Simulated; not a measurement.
RbCl (rock salt)

```cif
data_ClRb
_chemical_formula_sum 'Cl1 Rb1'
_space_group_name_H-M_alt 'P 1'
_space_group_IT_number 1
_cell_length_a 4.67669
_cell_length_b 4.67669
_cell_length_c 4.67669
_cell_angle_alpha 60.000
_cell_angle_beta 60.000
_cell_angle_gamma 60.000
loop_
_space_group_symop_operation_xyz
  'x, y, z'
loop_
_atom_site_label
_atom_site_type_symbol
_atom_site_fract_x
_atom_site_fract_y
_atom_site_fract_z
_atom_site_occupancy
Cl1 Cl 0.00000 0.00000 0.00000 1
Rb1 Rb 0.50000 0.50000 0.50000 1
```

The volume is varied about the relaxed value V₀ at fixed cell shape. Symmetry pins the atoms to their sites.

Method: r2SCAN (plane waves to 500 eV, PAW, scalar-relativistic). k mesh 9×9×9 (Γ-centred), Fermi-Dirac smearing 0.05 eV. Compression counts positive. RbCl was relaxed with its symmetry unable to fall.

```tsv
V (Å³/atom)	P (GPa)
32.547	?
33.150	1.82
33.753	1.38
34.355	0.99
34.958	0.63
35.561	0.30
36.164	0.01
36.766	-0.26
37.369	-0.50
37.972	-0.71
38.575	-0.91
39.177	-1.09
39.780	-1.25
```

### Question
Some entries are withheld; supply them.

### Answer

- 32.547, P (GPa): 2.31

(Under strain, the slope of the energy per volume gives the stress and its curvature an elastic modulus.)
